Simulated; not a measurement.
Ge, one geometry under several settings

System: Ge in a typed cell, space group Fd-3m, 2 atoms, 24.63 Å³ an atom.

Lattice vectors (Å):
```
0.0000 2.9095 2.9095
2.9095 0.0000 2.9095
2.9095 2.9095 0.0000
```

```csv
atom,x,y,z (fractional)
Ge1,0.0000,0.0000,0.0000
Ge2,0.2500,0.2500,0.2500
```

Calculated by all-electron LAPW (development build of 0.2): PBE, scalar-relativistic, point nuclei, basis target 0.25 meV an atom. Sampling: 8×8×8 Γ-centred k-points, Fermi–Dirac smearing of 0.0612 eV. No spin polarisation. Sphere radii are typed in some runs and not in others. Atoms are numbered as listed.

All forces vanish by symmetry or stay under 0.004 eV/Å.

Pressure -1.61 GPa; stress xx yy zz yz xz xy (GPa, compression positive): -1.61 -1.61 -1.61 0.00 0.00 0.00.

Switch to Dirac core shells (Ge 2p) and a basis target of 0.025 meV, geometry and mesh held. What moves?

The pressure stays at -1.61 GPa.

Run times: of two timed runs behind this (PBE single point; inputs of 2 atoms), the shorter took 9 s of wall time and the longer 23 s, on one thread (processor not recorded). The hosts were shared with other jobs, which can slow a run.
